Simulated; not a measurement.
Theory: DFT PBE, scalar-relativistic, plane waves, PAW. Plane waves to 420 eV, a 12×12×1 mesh through Γ for the 12-atom cell and 0.02 eV Gaussian smearing; no spin polarisation.

Formation energies are uncorrected and count from the elements' standard states at the same level.

Question: Find a candidate hexagonal semiconductor that holds W and 2 more elements, with a gap near 1.2 eV, a formation energy near −0.59 eV/atom and about 24 Å³ per atom, in a cell of 12 atoms.

Answer: MoW3Se8, space group P-6m2 (No. 187). Mo has 6 Se at 2.54 Å; W on a site of symmetry -6m2 is surrounded by 6 Se at 2.55 Å; W on a site of symmetry 3m is surrounded by 6 Se at 2.55 Å; around Se on its first site lie 3 Mo at 2.54 Å; 3 more sites not described.

```
Mo W Se
1.0
     3.32069    0.00000    0.00000
    -1.66034    2.87580    0.00000
     0.00000    0.00000   30.44177
Mo W Se
1 3 8
Direct
  0.66667 0.33333 0.00000
  0.66667 0.33333 0.50000
  0.33333 0.66667 0.75025
  0.33333 0.66667 0.24975
  0.33333 0.66667 0.05482
  0.33333 0.66667 0.55513
  0.66667 0.33333 0.80538
  0.66667 0.33333 0.30488
  0.33333 0.66667 0.94518
  0.33333 0.66667 0.44487
  0.66667 0.33333 0.69512
  0.66667 0.33333 0.19462
```

The volume per atom is 24.2 Å³ and the density is 7.3 g/cm³. The energy over the elements is −0.591 eV/atom and the gap on the 12×12×1 mesh of the 12-atom cell is 1.21 eV.

The cell was found from a structure generator's guess, not taken from experiment. The answer needn't be unique; the calculation gave this one.

No dispersion correction is applied, so the spacing and binding between layers, chains or molecules are poorly described. These runs have no spin–orbit coupling, which can matter for W. Kohn–Sham gaps at this level usually fall short of measured ones. The reference form of Se is held partly by dispersion forces, which this level lacks. Symmetry constrained the relaxation, so the result can be a saddle point.

Wall-clock times with 12 atoms in the input, where recorded: PBE single point, 27 s; PBE cell relaxation (2 runs), 1.9 to 3.5 min each. They ran on 4 threads of Arm Neoverse V1. Launch command: `dft run input.yaml --threads 4 --pin off --max-ram 8192MiB --backend cpu --events-out ev --progress --plain --runs-dir out`. The times give a sense of scale, and aren't a controlled comparison. The hosts were shared, and the program was a development build.
